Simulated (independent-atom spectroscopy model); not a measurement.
X-ray reflectivity of HfN / Nb / In / SiO₂

Simulated: specular X-ray reflectivity by Parratt recursion with Névot-Croce roughness and Henke factors; no beam divergence or background; θ is the grazing angle of incidence, not 2θ. Photon energy 8047.8 eV; layers from the top.

| layer | density (g/cm³) | thickness (nm) | roughness of its top (nm) |
| --- | --- | --- | --- |
| HfN | 12.51 | 12 | 0.38 |
| Nb | 8.34 | 50.4 | 0.22 |
| In | 7.16 | 18.7 | 0.55 |
| SiO₂ | 2.2 | substrate | 0.71 |

(θ (°), log₁₀ R): (0.060, -0.01), (0.070, -0.01), (0.080, -0.01), (0.090, -0.01), (0.100, -0.01), (0.110, -0.02), (0.120, -0.02), (0.130, -0.02), (0.140, -0.02), (0.150, -0.02), (0.160, -0.02), (0.170, -0.03), (0.180, -0.03), (0.190, -0.03), (0.200, -0.03), (0.210, -0.03), (0.220, -0.04), (0.230, -0.04), (0.240, -0.04), (0.250, -0.04), (0.260, -0.05), (0.270, -0.05), (0.280, -0.05), (0.290, -0.05), (0.300, -0.06), (0.310, -0.06), (0.320, -0.07), (0.330, -0.07), (0.340, -0.08), (0.350, -0.08), (0.360, -0.09), (0.370, -0.10), (0.380, -0.11), (0.390, -0.13), (0.400, -0.15), (0.410, -0.18), (0.420, -0.22), (0.430, -0.25), (0.440, -0.29), (0.450, -0.36), (0.460, -0.40), (0.470, -0.46), (0.480, -0.55), (0.490, -0.64), (0.500, -0.72), (0.510, -0.84), (0.520, -0.94), (0.530, -1.04), (0.540, -1.21), (0.550, -1.36), (0.560, -1.36), (0.570, -1.41), (0.580, -1.63), (0.590, -1.72), (0.600, -1.55), (0.610, -1.49), (0.620, -1.62), (0.630, -1.73), (0.640, -1.61), (0.650, -1.51)

The reflectivity stays below one half from 0.45° on. Away from its ends the grid shows 2 minima deeper than 0.02 in log₁₀ R, and log₁₀ R is -1.5 at 0.65°.
